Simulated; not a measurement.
Ti3AlC (anti-perovskite), relaxed with PBE (plane waves, PAW): a = 4.179 Å, b = 4.179 Å, c = 4.179 Å, α = 90.00°, β = 90.00°, γ = 90.00°.

- ΔH_f (eV/atom) = -0.60

Problem. The same phase is relaxed and computed with r²SCAN in the same code. What are the cell and these values now?

Solution. a = 4.1668 Å, b = 4.1668 Å, c = 4.1668 Å, α = 90.00°, β = 90.00°, γ = 90.00°.

- ΔH_f (eV/atom) = -0.67

Standing as an ambient phase not checked: Ti3AlC, anti-perovskite. All cells were relaxed under the symmetry of their starts (and spin orders); stability against distortions was not tested throughout. Rows with no word on spin ran without spin polarisation.

Potentials: the later of the program's two PAW sets.

The program is a plane-wave DFT code.

Formation energies count from the lowest solids of the elements computed at the same level, not from gases.
